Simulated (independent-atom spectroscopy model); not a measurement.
# X-ray reflectivity of MoSe₂ / GaN / WSe₂ / Au / GaAs

Calculated: specular X-ray reflectivity by Parratt recursion with Névot-Croce roughness and Henke factors; no beam divergence or background; θ is the grazing angle of incidence, not 2θ. Photon energy 8047.8 eV; layers from the top.

```csv
layer,density (g/cm³),thickness (nm),roughness of its top (nm)
MoSe₂,6.68,1.77,0.59
GaN,5.71,12.2,0.14
WSe₂,8.53,2.98,0.77
Au,18.33,26.8,0.84
GaAs,5.32,substrate,0.21
```

(θ (°), log₁₀ R): (0.070, -0.01), (0.090, -0.01), (0.110, -0.01), (0.130, -0.01), (0.150, -0.02), (0.170, -0.02), (0.190, -0.02), (0.210, -0.03), (0.230, -0.03), (0.250, -0.03), (0.270, -0.04), (0.290, -0.05), (0.310, -0.06), (0.330, -0.08), (0.350, -0.13), (0.370, -0.25), (0.390, -0.41), (0.410, -0.30), (0.430, -0.21), (0.450, -0.20), (0.470, -0.22), (0.490, -0.30), (0.510, -0.44), (0.530, -0.66), (0.550, -0.89), (0.570, -1.00), (0.590, -0.97), (0.610, -1.11), (0.630, -1.38), (0.650, -1.37), (0.670, -1.41), (0.690, -1.83), (0.710, -3.05), (0.730, -3.37), (0.750, -3.41), (0.770, -2.52), (0.790, -1.99), (0.810, -1.90), (0.830, -2.19), (0.850, -2.77)

The reflectivity stays below one half from 0.51° on. Away from its ends the grid shows 3 minima deeper than 0.02 in log₁₀ R, and log₁₀ R is -2.8 at 0.85°.
